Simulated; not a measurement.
Is this CrGe4Mo stable against decomposition?

The calculation used an electronic-structure code, DFT PBE, scalar-relativistic, plane waves, PAW. All cells share a 420 eV cutoff and Γ-centred k meshes spaced at most about 0.3 Å⁻¹ (about 0.25 or finer for metals, 2π included). No spin polarisation.

The zero of energy is the elements' standard structures at the same level; no fitted shifts are applied.

These are static total energies at zero pressure. A magnetic state wasn't ruled out in cells without spin, among them CrGe4Mo Cmmm.

The competitors are the elements and 8 reference phases of this chemical system (from databases or known types: Cr3Ge, Cr3Mo, Cr5Ge3, CrGe, CrMo, Ge2Mo, Ge3Mo5, GeMo3), relaxed at the same level; other known phases may be missing.

The candidate was reached from: Cr/Mo ordered on a cell of Ge2Mo.

```cif
data_structure
_symmetry_space_group_name_H-M 'Cmmm'
_symmetry_Int_Tables_number 65
_cell_length_a 4.6555
_cell_length_b 8.1856
_cell_length_c 4.6537
_cell_angle_alpha 90.000
_cell_angle_beta 90.000
_cell_angle_gamma 90.000
_cell_volume 177.35
loop_
_atom_site_label
_atom_site_type_symbol
_atom_site_symmetry_multiplicity
_atom_site_Wyckoff_symbol
_atom_site_fract_x
_atom_site_fract_y
_atom_site_fract_z
_atom_site_occupancy
Cr1 Cr 2 c 0.50000 0.00000 0.50000 1
Ge1 Ge 4 i 0.00000 0.34003 0.00000 1
Ge2 Ge 4 j 0.50000 0.33810 0.50000 1
Mo1 Mo 2 a 0.00000 0.00000 0.00000 1
```

Question: Into what would it decompose?

Answer: Its formation energy is -0.023 eV/atom. The lowest competing mixture at this composition is this:

```json
{"phase": "Ge", "space group": "-", "source": "element", "share of atoms": "0.2778", "ΔE_f (eV/atom)": "-0.0032"}
{"phase": "Cr3Ge", "space group": "Pm-3n (No. 223)", "source": "Materials Project", "share of atoms": "0.2222", "ΔE_f (eV/atom)": "-0.110"}
{"phase": "Ge2Mo", "space group": "Pnma (No. 62)", "source": "COD", "share of atoms": "0.5000", "ΔE_f (eV/atom)": "-0.162"}
```

The lowest database cell of Ge (-0.0032) lies slightly below the reference, hence the non-zero entry.

The mixture lies at -0.106 eV/atom, and the candidate lies 83 meV/atom above it. The candidate matches no cell in the subsets of the Crystallography Open Database and the Materials Project at hand. It is metastable at best. Checks: no imaginary mode on a 2×2×2 q mesh. It holds Ge–Ge bonds in all directions (shortest 2.62 Å).
